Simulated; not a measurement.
**InGaN2 and its competing phases**

Computed with an electronic-structure code, DFT PBE, scalar-relativistic, plane waves, PAW. Settings: cutoff 420 eV, Γ-centred meshes spaced at most about 0.3 Å⁻¹, and about 0.25 Å⁻¹ or finer for metals (2π included), Gaussian smearing. No spin polarisation.

Formation energies are uncorrected and refer to the elements' standard structures at the same level (N₂ as a molecule).

All energies are static (0 K, no zero-point motion).

The competitors are the elements and 5 reference phases of this chemical system (from databases or known types: GaN, In3Ga, InGa, InGa3N, InN), relaxed at the same level; other known phases may be missing.

The candidate was reached from: ScAgSe2 type (P-3m1).

```cif
data_structure
_symmetry_space_group_name_H-M 'P-3m1'
_symmetry_Int_Tables_number 164
_cell_length_a 3.1520
_cell_length_b 3.1520
_cell_length_c 5.4298
_cell_angle_alpha 90.000
_cell_angle_beta 90.000
_cell_angle_gamma 120.000
_cell_volume 46.72
loop_
_atom_site_label
_atom_site_type_symbol
_atom_site_symmetry_multiplicity
_atom_site_Wyckoff_symbol
_atom_site_fract_x
_atom_site_fract_y
_atom_site_fract_z
_atom_site_occupancy
In1 In 1 b 0.00000 0.00000 0.50000 1
Ga1 Ga 1 a 0.00000 0.00000 0.00000 1
N1 N 2 d 0.33333 0.66667 0.22488 1
```

The lowest competing mixture at this composition:

```tsv
phase	space group	source	share of atoms	ΔE_f (eV/atom)
In	-	element	0.2500	-0.0017
N₂ gas	-	element	0.2500	0.000
GaN	P6_3mc (No. 186)	Materials Project	0.5000	-0.443
```

The lowest database cell of In (-0.0017) lies slightly below the reference, hence the non-zero entry.

Question: What are the hull's energy here, the candidate's formation energy and its margin?

Answer: The hull lies at -0.222 eV/atom, the weighted sum of the last column. The candidate has 0.385 eV/atom, which is 0.61 eV/atom above it. The candidate matches no cell in the subsets of the Crystallography Open Database and the Materials Project at hand. Such a cell could exist only far from equilibrium.
